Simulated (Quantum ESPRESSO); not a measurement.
**Quadrupole interaction in N$_{2}$**

```
CELL_PARAMETERS angstrom
      4.08406     0.00000     0.00000
      0.00000     4.08406     0.00000
      0.00000     0.00000     5.34591
ATOMIC_POSITIONS crystal
  N  0.90428 0.90428 0.00000
  N  0.09572 0.09572 0.00000
  N  0.59572 0.40428 0.50000
  N  0.40428 0.59572 0.50000
```
The geometry is a computed Materials Project entry, not a measured one. It is N2 in P4₂/mnm; whether this form has been observed was not checked. Stability against distortions was not tested. Forces on the atoms reach 0.39 eV/Å at this level.

Computed: field gradients by the PAW reconstruction of the field gradient on a scalar-relativistic PBE ground state (a modified build of Quantum ESPRESSO, JTH datasets), 25 Ha, k-mesh 6×6×4 through Γ.

```
site                  site symmetry  Vzz (a.u.)   η_Q  ∣C_Q∣ (MHz)
--------------------  -------------  ----------  ----  -----------
N (atoms 1, 2, 3, 4)            m2m      -1.194  0.00   5.72 (¹⁴N)
```

Quadrupole moments taken as inputs (sizes, barn, from the tables of PySCF and pymatgen): ¹⁴N 0.0204.

Principal values are ordered |Vxx| ≤ |Vyy| ≤ |Vzz|, η = (Vxx − Vyy)/Vzz, and C_Q = eQVzz/h is given by its size. Cores are frozen. Against all-electron runs on small test molecules, this scheme's |Vzz| missed by under 1 % on N.
